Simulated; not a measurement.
## TiTe₂, first-principles data

TiTe₂:
```
TiTe2
1.0
    3.79289     0.00000     0.00000
   -1.89645     3.28474     0.00000
    0.00000     0.00000     6.64684
Ti Te
1 2
Direct
  0.00000   0.00000   0.00000
  0.33333   0.66667   0.25449
  0.66667   0.33333   0.74551
```

Space group P-3m1 (No. 164), CdI2 type; conventional cell a = b = 3.7929 Å, c = 6.6468 Å, α = β = 90.00°, γ = 120.00°.

Method: DFT-r²SCAN+D4 with PAW potentials. Geometry: relaxed at this level of theory. Other levels are named where they apply.

Cell and energy:

| Item | Result |
|---|---|
| Volume per atom | 27.60 Å³ |
| Density | 6.08 g/cm³ |
| Formation energy from the elements (no fitted shifts) | -0.83 eV/atom |

Electronic structure:

| Item | Value |
|---|---|
| Electronic character | metallic (no gap) |
| Density of states at the Fermi level | 0.39 states/eV per atom (mean over ±0.08 eV) |
| Gap with spin–orbit coupling | none (metallic) |

Mechanics:

| Property | Value |
|---|---|
| Bulk modulus (Birch–Murnaghan fit) | 22.9 GPa |
| Pressure derivative B′ | 11.2 |
| Elastic constants (relaxed ions, GPa) | C11 = 81.5, C12 = 19.2, C13 = 14.5, C14 = -4.9, C33 = 30.1, C44 = 14.0 |
| Mechanical stability | stable (all eigenvalues of C positive) |
| Hill bulk and shear moduli | 28.8 and 19.3 GPa |
| Young's modulus | 47.3 GPa |
| Poisson's ratio | 0.23 |
| Debye temperature from the elastic constants | 194 K |

Phonons:

| Quantity | Result |
|---|---|
| Highest zone-centre frequency | 269 cm⁻¹ |
| Zone-centre stability | no imaginary mode at Γ |

Charges:

| Property | Result |
|---|---|
| Bader charges | Ti +1.49, Te -0.74 e |

Symmetry was held in the r²SCAN+D4 relaxation. The run is not spin-polarised. As this level gives no gap, shear constants depend on the k-mesh and smearing (Fermi–Dirac, 0.1 eV here). As this level gives no gap, phonon frequencies hold no LO–TO term and depend on the k-mesh and smearing (Fermi–Dirac, 0.1 eV here). The references are the lowest solids computed at this level, not always the standard phases. Spin–orbit coupling is left out wherever it is not named.

Potentials: the later of the program's two PAW sets.
